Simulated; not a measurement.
InSb5 and its competing phases

Level of theory: DFT PBE, scalar-relativistic, plane waves, PAW. All cells share a 420 eV cutoff and Γ-centred k meshes spaced at most about 0.3 Å⁻¹ (about 0.25 or finer for metals, 2π included). No spin polarisation.

Formation energies are uncorrected and refer to the elements' standard structures at the same level.

These are static total energies at zero pressure. Spin–orbit coupling, which can matter for Sb, is left out.

The competitors are the elements and 5 reference phases of this chemical system (from databases or known types: In2Sb, In3Sb, In5Sb3, InSb, InSb3), relaxed at the same level; other known phases may be missing.

The candidate was reached from: GdRh5 type (P6/mmm).

```
CELL_PARAMETERS angstrom
6.21100 0.00000 0.00000
-3.10550 5.37889 0.00000
0.00000 0.00000 5.61172
ATOMIC_POSITIONS crystal
In 0.00000 0.00000 0.00000
Sb 0.00000 0.50000 0.50000
Sb 0.50000 0.50000 0.50000
Sb 0.33333 0.66667 0.00000
Sb 0.50000 0.00000 0.50000
Sb 0.66667 0.33333 0.00000
```

Q: Into what would it decompose?

A: Its formation energy is 0.283 eV/atom. The lowest competing mixture at this composition is this:

```tsv
phase	space group	source	share of atoms	ΔE_f (eV/atom)
Sb	-	element	0.6667	-0.0015
InSb	F-43m (No. 216)	COD	0.3333	-0.128
```

The lowest database cell of Sb (-0.0015) lies slightly below the reference, hence the non-zero entry.

The mixture lies at -0.044 eV/atom, and the candidate lies 0.33 eV/atom above it. The candidate matches no cell in the subsets of the Crystallography Open Database and the Materials Project at hand. The margin is far too high for a likely synthesis. It has the CaCu5 type.
